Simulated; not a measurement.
In r²SCAN (plane waves, PAW), InPt3 in the Cu3Au type structure (Pm-3m) relaxes to a = 4.014 Å. In has 12 nearest neighbours from 2.84 Å (cuboctahedral); Pt has 12 nearest neighbours from 2.84 Å (cuboctahedral). Against the elements it lies at -42 kJ/mol-atom, with no fitted shifts.

Electronic character: metallic (no gap).

The first step of the workflow began from a Materials Project structure, measured or hypothetical; the Crystallography Open Database files this formula in space group No. 221, but the cells were not matched. Whether it is the stable phase at ambient conditions was not checked. The cell was relaxed with r²SCAN under the symmetry of its start; whether a distortion lowers the energy is not shown. No spin polarisation was allowed. The references are the lowest solids computed at this level, not always the standard phases. Spin–orbit coupling is left out wherever it is not named.

Potentials: the later of the program's two PAW sets.
